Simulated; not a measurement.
A starting guess for MgTe:

```yaml
crystal:
  lattice:
    - [4.16564, 0.00000, 0.00000]
    - [0.00000, 4.16564, 0.00000]
    - [0.00000, 0.00000, 7.33489]
  atoms:
    - { symbol: Mg, position: [0.00000, 0.50000, 0.00000] }
    - { symbol: Mg, position: [0.50000, 0.00000, 0.50000] }
    - { symbol: Te, position: [0.00000, 0.00000, 0.25000] }
    - { symbol: Te, position: [0.00000, 0.00000, 0.75000] }
```

What pressure does the unnamed program at the PBE level (PAW) find here?

5.0 GPa.

Cell and atoms are relaxed under the start's symmetry. What changes?

The volume grows by 11.7 % and the energy changes by -69 meV/atom; space group P4_2/mmc. Structure at the end of this first relaxation, on a coarse k-mesh:
```yaml
crystal:
  lattice:
    - [4.26514, 0.00000, 0.00000]
    - [0.00000, 4.26514, 0.00000]
    - [0.00000, 0.00000, 7.81451]
  atoms:
    - { symbol: Mg, position: [0.00000, 0.50000, 0.00000] }
    - { symbol: Mg, position: [0.50000, 0.00000, 0.50000] }
    - { symbol: Te, position: [0.00000, 0.00000, 0.25000] }
    - { symbol: Te, position: [0.00000, 0.00000, 0.75000] }
```

A made-up cell: these elements were put on the sites of a structure type; neither database checked (COD, Materials Project) lists it. COD files the formula under space group No. 186, so this cell is another polymorph or a model. Whether it is the stable phase at ambient conditions was not checked. The PBE relaxation kept the symmetry of its start; whether a distortion lowers the energy is not shown. Spin–orbit coupling is left out wherever it is not named.

Potentials: the later of the program's two PAW sets.
